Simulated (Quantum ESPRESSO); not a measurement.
# Band energies of Rb₂O

```
Rb2O
1.0
    2.30589     1.33131     3.78353
   -2.30589     1.33131     3.78353
    0.00000    -2.66262     3.78353
O Rb
1 2
Direct
  0.00000   0.00000   0.00000
  0.24989   0.24989   0.24989
  0.75011   0.75011   0.75011
```

norm-conserving LDA (Quantum ESPRESSO, 84 Ry, scalar-relativistic); path ΓLB1,BZΓX,QFP1Z,LP; energies in eV from the valence-band maximum.

```csv
k (1/Å),point,band 8,band 9,band 10,band 11,band 12,band 13,band 14,band 15
0.00,Γ,-9.73,-9.72,-0.86,-0.85,-0.85,1.59,4.45,4.45
0.36,,-9.91,-9.79,-0.78,-0.67,-0.66,2.67,4.98,4.99
0.71,,-10.32,-10.05,-0.37,-0.37,-0.35,3.47,5.99,6.03
0.83,L,-10.44,-10.10,-0.35,-0.34,-0.30,3.51,6.11,6.16
1.06,,-9.96,-9.92,-0.34,-0.33,-0.26,3.29,6.23,6.24
1.40,,-9.44,-9.44,-0.36,-0.36,-0.10,3.03,5.67,5.72
1.51,B1,-9.40,-9.39,-0.36,-0.36,-0.08,3.02,5.62,5.64
1.51,B,-9.40,-9.39,-0.36,-0.36,-0.08,3.02,5.62,5.64
1.63,,-9.43,-9.43,-0.36,-0.36,-0.10,3.03,5.66,5.71
1.97,,-9.95,-9.91,-0.35,-0.34,-0.26,3.29,6.23,6.25
2.20,Z,-10.44,-10.10,-0.35,-0.35,-0.32,3.51,6.13,6.13
2.30,,-10.34,-10.06,-0.37,-0.37,-0.36,3.49,6.04,6.04
2.61,,-9.97,-9.82,-0.73,-0.61,-0.61,2.91,5.16,5.16
2.92,,-9.75,-9.73,-0.87,-0.84,-0.84,1.71,4.50,4.50
3.03,Γ,-9.73,-9.72,-0.86,-0.85,-0.85,1.59,4.45,4.45
3.23,,-9.79,-9.70,-0.88,-0.81,-0.75,2.02,4.58,4.67
3.54,,-10.07,-9.59,-0.69,-0.58,-0.39,3.16,4.82,5.51
3.84,,-10.07,-9.44,-0.33,-0.29,-0.28,3.04,5.52,6.52
4.05,X,-9.74,-9.36,-0.57,-0.13,-0.11,2.89,5.67,6.15
4.05,Q,-9.74,-9.36,-0.57,-0.13,-0.11,2.89,5.67,6.15
4.39,F,-9.49,-9.30,-0.90,0.00,0.00,2.60,5.66,5.75
4.73,P1,-9.74,-9.36,-0.58,-0.13,-0.11,2.88,5.66,6.14
5.02,,-10.05,-9.71,-0.40,-0.26,-0.26,3.19,6.12,6.26
5.32,Z,-10.44,-10.10,-0.35,-0.35,-0.32,3.51,6.13,6.13
5.32,L,-10.44,-10.10,-0.35,-0.34,-0.30,3.51,6.11,6.16
5.51,,-10.15,-9.93,-0.37,-0.30,-0.28,3.33,6.19,6.30
5.91,P,-9.74,-9.36,-0.58,-0.13,-0.11,2.88,5.66,6.14
```

The LDA gap is indirect, 1.59 eV, from F to Γ; the smallest direct gap is 2.44 eV.

Geometry relaxed with LDA.

The structure is a Materials Project entry; no match was found in the copy of COD used, and its stability was not checked.
